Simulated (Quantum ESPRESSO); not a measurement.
Field gradients of H₄NCl from a PBE PAW density (pw.x of a modified build of Quantum ESPRESSO, JTH datasets) with the all-electron reconstruction of Petrilli and co-workers. The input of pw.x:

```
&CONTROL
  calculation = 'scf'
  prefix = 'x'
  pseudo_dir = './pseudo'
  outdir = './out'
  tprnfor = .true.
/
&SYSTEM
  ibrav = 0
  nat = 6
  ntyp = 3
  ecutwfc = 60
  ecutrho = 240
  occupations = 'fixed'
  nbnd = 12
/
&ELECTRONS
  conv_thr = 1e-11
/
ATOMIC_SPECIES
H 1.008 H.GGA_PBE-JTH.UPF
N 14.007 N.GGA_PBE-JTH.UPF
Cl 35.450 Cl.GGA_PBE-JTH.UPF
CELL_PARAMETERS angstrom
    3.770514000000     0.000000000000     0.000000000000
    0.000000000000     3.770514000000     0.000000000000
    0.000000000000     0.000000000000     3.884772000000
ATOMIC_POSITIONS crystal
H      0.158959812300     0.158959812300     0.844332064500
H      0.158959812300     0.841040187700     0.155667935500
H      0.841040187700     0.841040187700     0.844332064500
H      0.841040187700     0.158959812300     0.155667935500
N      0.000000000000     0.000000000000     0.000000000000
Cl     0.500000000000     0.500000000000     0.500000000000
K_POINTS automatic
6 6 6 0 0 0
```
The cell was made here from a computed Materials Project entry: strained by +2 % along the cube axis and by -1 % across it, atoms relaxed (PBE without dispersion, pw.x of Quantum ESPRESSO, symmetry kept). The parent is H4NCl in P-43m; whether this form has been observed was not checked. Stability against distortions was not tested.

Vzz is the sum of three terms, each taken along its main axis: the smooth valence density, the ions (nucleus and frozen core) with the augmentation charges of all other spheres, and the all-electron minus smooth density in the atom's own sphere. The split hangs on the datasets.  Cores are frozen. Against all-electron runs on small test molecules, this scheme's |Vzz| missed by −3 to +1 % on H, −3 to −9 % on Cl.

```
site                  smooth valence density  ions and other spheres  own sphere  Vzz (a.u.)
--------------------  ----------------------  ----------------------  ----------  ----------
H (atoms 1, 2, 3, 4)                  -1.149                   1.424           …           …
Cl (atom 6)                            0.004                   0.000           …           …
```

### Question
Fill in the missing entries.

### Answer

- H (atoms 1, 2, 3, 4), own sphere: -0.004
- H (atoms 1, 2, 3, 4), Vzz (a.u.): 0.272
- Cl (atom 6), own sphere: 0.064
- Cl (atom 6), Vzz (a.u.): 0.069
